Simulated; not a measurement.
Relaxed candidate structures of MgC:

A. P6₃/mmc (No. 194), hP4; a = 3.8820 Å, b = 3.8820 Å, c = 4.4212 Å, α = 90.00°, β = 90.00°, γ = 120.00°; Mg 2d (0.667, 0.333, 0.250); C 2c (0.333, 0.667, 0.250)

B. Fm-3m (No. 225), cF8, rock salt type; a = b = c = 4.5960 Å, α = β = γ = 90.00°; C 4a (0.000, 0.000, 0.000); Mg 4b (0.500, 0.500, 0.500)

C. F-43m (No. 216), cF8, zinc blende type; a = 5.038 Å, b = 5.038 Å, c = 5.038 Å, α = 90.00°, β = 90.00°, γ = 90.00°; C 4d (0.750, 0.750, 0.750); Mg 4a (0.000, 0.000, 0.000)

Order them by energy per atom (lowest first) at the level r2SCAN (plane waves to 500 eV, PAW, scalar-relativistic).

B (reference, the lowest among the structures calculated here), A (+0.05 eV/atom), C (+0.44 eV/atom)

Each run could gain symmetry but not lose that of its start, so entries can be saddle points. All of these are generated cells (placed on structure types, drawn at random, substituted or restacked) that were not matched to a known phase here. The real structure of this composition may not be among these, and whether this composition forms is not checked here. Static energies at zero pressure. The runs use different k-meshes, so differences are rounded accordingly. All energies are for states held without spin polarisation; magnetic states could lie lower and change the small difference between A and B.
